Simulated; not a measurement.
Input file for the program:

Input:
```yaml
crystal:
  lattice:
    - [0.0, 3.1908106357, 3.1908106357]
    - [3.1908106357, 0.0, 3.1908106357]
    - [3.1908106357, 3.1908106357, 0.0]
  atoms:
    - { symbol: K, position: [0.0, 0.0, 0.0] }
    - { symbol: Cl, position: [0.5, 0.5, 0.5] }
kpoints:
  mp_grid: { grid: [8, 8, 8] }
  band_path:
    path:
      - [[0.0, 0.0, 0.0], [0.5, 0.0, 0.5], [0.625, 0.25, 0.625]]  # Γ-X-U
      - [[0.375, 0.375, 0.75], [0.0, 0.0, 0.0], [0.5, 0.5, 0.5], [0.5, 0.25, 0.75], [0.5, 0.0, 0.5]]  # K-Γ-L-W-X
      - [VBM, CBM]
    npoints: 18
basis: { xc_grid: 2 }
hamiltonian:
  xc: pbe
  pseudopotentials: { kind: paw }
scf:
  n_extra_bands: 8
  convergence: { dr2_threshold: 0.0000000001 }
  occupations: { method: fixed }
checkpoint: { write: static.run }
output:
  forces: true
  stress: true
  eigenvalues: true
  cutoff_correction: 700 eV
  dos:
    e_range: [-15.0, 12.0]
    de: 0.05
    nscf_kmesh: { grid: [11, 11, 11] }
    projected: { site_lists: { cell: [Cl, K] } }
```

Output (shortened):

```
Pseudopotential: K, paw, valence charge 9
Pseudopotential: Cl, paw, valence charge 7
Functional definition: PBE
Crystal: 2 atoms, lattice volume = 64.973 Å³
Basis set: ecut = 420 eV, 1243 PW (Γ), exchange–correlation on 64×64×64 points (8 copies of the dense FFT grid, shifted against one another)
Bands: 16, of which v1, the nominal top of the filled ones, is band 8 counted from 1 (7 counted from 0)
Symmetry: 48 space group operations
Space group: Fm-3m (ITA 225), of the structure as read, at distance tolerance 4.0e-5 Å
k-points: 29 of 512
SCF iter   1: F=—  HF=-2621.226117 eV  |F-HF|=—  |Δ(HF+E_count)|=         —  Δρ=2.09e-4  dr2=2.59e-5  ethr=1.77e-3  ⟨swp⟩=5.2  Hψ=2255  notcnv=0  defer=163
preconditioner: auto → none
SCF iter   2: F=—  HF=-2621.226101 eV  |F-HF|=—  |Δ(HF+E_count)|=   1.51e-5  Δρ=1.38e-4  dr2=1.48e-5  ethr=1.62e-7  ⟨swp⟩=2.8  Hψ=1060  notcnv=0  defer=173
SCF iter   3: F=—  HF=-2621.226110 eV  |F-HF|=—  |Δ(HF+E_count)|=   8.31e-6  Δρ=1.02e-4  dr2=9.63e-6  ethr=9.26e-8  ⟨swp⟩=2.0  Hψ=639  notcnv=0  defer=138
SCF iter   4: F=—  HF=-2621.226107 eV  |F-HF|=—  |Δ(HF+E_count)|=   2.42e-6  Δρ=2.48e-5  dr2=4.07e-7  ethr=6.02e-8  ⟨swp⟩=2.0  Hψ=490  notcnv=0  defer=59
SCF iter   5: F=—  HF=-2621.226109 eV  |F-HF|=—  |Δ(HF+E_count)|=   1.72e-6  Δρ=7.46e-6  dr2=5.13e-8  ethr=2.54e-9  ⟨swp⟩=2.0  Hψ=608  notcnv=0  defer=59
SCF iter   6: F=—  HF=-2621.226109 eV  |F-HF|=—  |Δ(HF+E_count)|=   1.17e-8  Δρ=1.18e-6  dr2=1.18e-9  ethr=3.20e-10  ⟨swp⟩=2.0  Hψ=488  notcnv=0  defer=59
SCF iter   7: F=-2621.226109 eV  HF=-2621.226109 eV  |F-HF|=2.27e-12  |Δ(HF+E_count)|=  3.50e-11  Δρ=8.59e-8  dr2=7.36e-12  ethr=1.00e-12  ⟨swp⟩=8.3  Hψ=3274  notcnv=0
SCF 1 converged in 7 iterations: F = -2621.226109 eV  dr2 = 7.36e-12
NSCF: frozen V_eff on 16 k-points
NSCF: frozen V_eff on 10 k-points
NSCF: frozen V_eff on 2 k-points
NSCF: frozen V_eff on 2 k-points
NSCF: frozen V_eff on 2 k-points
NSCF: frozen V_eff on 2 k-points
NSCF: frozen V_eff on 129 k-points
NSCF: frozen V_eff on 56 k-points
SCF converged after 7 iterations
Free energy (F): -2621.226109 eV
Harris-Foulkes:  -2621.226109 eV  (|F-HF|=2.27e-12)
Internal energy: -2621.226109 eV  (E = F + TS)
E sigma→0 (E₀):  -2621.226109 eV
Estimated correction to a cutoff of 700 eV: -0.000136 eV
Fermi energy:    0.581135 eV
--- Per-component energies (eV) ---
  E_band       = -136.446812
  E_kinetic    = 415.791819
  E_local      = -853.256532  (includes V_loc(G=0)·N_el)
  E_nonlocal   = 41.007122
  E_hartree    = 286.811260
  E_xc         = -243.070195
  E_vxc        = -287.877493  (∫ρ·V_xc dr)
  E_paw        = -1441.148351  (= ΣΔE_a)
  E_vpaw       = -25.734371  (= ΣTr[D̂ρ^β])
  E_aug_tail   = 0.000086  (compensation charges beyond the density's cutoff)
  E_ewald      = -827.361317
  E_smearing   =  0.000000  (= −TS)
  E_closure    =  0.000000  (closes the sum)
  Σ components = -2621.226109   (vs F -2621.226109, Δ=0.00e0)
  [band-id]    e_kinetic+e_local+e_nonlocal+2·e_hartree+e_vxc+e_vpaw+e_augmentation_tail = -136.446849   (vs E_band -136.446812, Δ=-3.65e-5)
--- Forces (eV/Å), atoms counted from 1 ---
  atom   1  K      0.00000000     0.00000000     0.00000000
  atom   2  Cl     0.00000000     0.00000000     0.00000000
  max |Σ_I F_I| component: 0.0 eV/Å
--- Stress (GPa, compression-positive) ---
        0.000061       0.000000       0.000000
        0.000000       0.000061       0.000000
        0.000000       0.000000       0.000061
  P = ⅓ Tr σ = 0.0001 GPa (0.001 kbar)
--- Band table (eV; the first three rows and the last of 29) ---
  k-point 0: bands = ["-26.7150", "-11.4906", "-10.1753", "-10.1753", "-10.1753", "0.5811", "0.5811", "0.5811", "5.6282", "8.9180", "8.9180", "8.9180", "9.7536", "9.7536", "13.3961", "16.3103"]
  k-point 1: bands = ["-26.7137", "-11.5189", "-10.1765", "-10.1765", "-10.1402", "0.4046", "0.5357", "0.5357", "5.9876", "8.7988", "9.1040", "9.1040", "9.9489", "9.9489", "13.9275", "15.5204"]
  k-point 2: bands = ["-26.7107", "-11.5818", "-10.1795", "-10.1795", "-10.0605", "0.0349", "0.4297", "0.4297", "6.8471", "8.6835", "9.6315", "9.6315", "10.4875", "10.4875", "13.8143", "14.5976"]
  k-point 28: bands = ["-26.7039", "-11.4888", "-10.2587", "-10.2587", "-10.0944", "0.1315", "0.1315", "0.1326", "8.5443", "8.5443", "9.8280", "10.2459", "12.0291", "12.0478", "12.3482", "13.0295"]
```

Cost: around 8 core-seconds (rough) on shared cores.

Symmetry was held in the PBE relaxation; phonons on a q-mesh show no instability.

Potentials: the later of the program's two PAW sets.

The program is a plane-wave DFT code.
